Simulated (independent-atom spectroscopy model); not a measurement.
Simulated ion backscattering from a thin film (Rutherford cross sections with L'Ecuyer screening, mean atomic weights, no energy loss or resonances); ideal resolution, and atoms about as light as the ion give no peak. Conditions: 0.2 MeV ¹H ions, scattering angle 160°.

Question: Which composition gives this spectrum?

```
energy (keV)  relative intensity
       181.4                29.1
       192.8               100.0
```

In this model the signal per atom, relative to the largest, is 0.194 for the peak at 181.4, 1.00 for the peak at 192.8.

A. CaPd₅
B. Ca₃Pd₂
C. Ca₅Pd₂
D. CaPd

Answer: B. Assignments: 181.4 Ca, 192.8 Pd. Intensity over signal per atom gives Ca 29.1/0.194 ≈ 150, Pd 100.0/1.00 ≈ 100, in the ratio 3 : 2.
